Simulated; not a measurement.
NaPrSe$_{2}$:
```cif
data_NaPrSe2
_chemical_formula_sum 'Na1 Pr1 Se2'
_space_group_name_H-M_alt 'P 1'
_space_group_IT_number 1
_cell_length_a 7.36898
_cell_length_b 7.36898
_cell_length_c 7.36898
_cell_angle_alpha 33.774
_cell_angle_beta 33.774
_cell_angle_gamma 33.774
loop_
_space_group_symop_operation_xyz
  'x, y, z'
loop_
_atom_site_label
_atom_site_type_symbol
_atom_site_fract_x
_atom_site_fract_y
_atom_site_fract_z
_atom_site_occupancy
Na1 Na 0.50000 0.50000 0.50000 1
Pr1 Pr 0.00000 0.00000 0.00000 1
Se1 Se 0.74574 0.74574 0.74574 1
Se2 Se 0.25426 0.25426 0.25426 1
```
The run is spin-polarised, in the one order tried: ferromagnetic.

This is the r²SCAN-relaxed structure.

Task: All from r²SCAN (plane waves, PAW), unless another level is named. Predict the Bader charges.

Result: Na +0.87, Pr +1.80, Se -1.33 e.

Space group R-3m. The workflow started from a Materials Project entry (that database holds measured and hypothetical structures alike); the Crystallography Open Database copy checked does not list it. With Na and Pr taken as one species the cell has the higher symmetry Fm-3m, so it may be an ordered model of a mixed-site phase. Whether it is the stable phase at ambient conditions was not checked. Symmetry was held in the r²SCAN relaxation; whether a distortion lowers the energy is not shown. The final state is ferromagnetic, the only order run, not a proven ground state. The cell computed holds one magnetic atom, so no antiferromagnetic order was within reach. Caveat: open 4f shells can settle in a state that is not the lowest. Other orbital occupations within this spin state were not tried. No Hubbard U is applied. Spin–orbit coupling is left out wherever it is not named.

Potentials: the later of the program's two PAW sets.
